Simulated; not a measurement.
Data:

CsCaF3:
Space group Pm-3m (No. 221); a = 4.517 Å, b = 4.517 Å, c = 4.517 Å, α = 90.00°, β = 90.00°, γ = 90.00°

```tsv
atom	site	symmetry	x	y	z
Cs	1a	m-3m	0.0000	0.0000	0.0000
Ca	1b	m-3m	0.5000	0.5000	0.5000
F	3c	4/mm.m	0.0000	0.5000	0.5000
```

This is the r²SCAN-relaxed structure.

Problem. All from r²SCAN in a plane-wave PAW code, unless another level is named. Give the Bader charges.

Solution. Cs +0.90, Ca +1.67, F -0.86 e.

The first step of the workflow began from a Materials Project structure, measured or hypothetical; the Crystallography Open Database copy checked does not list it. Its standing as an ambient phase is unchecked. The cell was relaxed with r²SCAN under the symmetry of its start; its stability against distortions is not shown here. Spin–orbit coupling is left out wherever it is not named.

Potentials: the later of the program's two PAW sets.
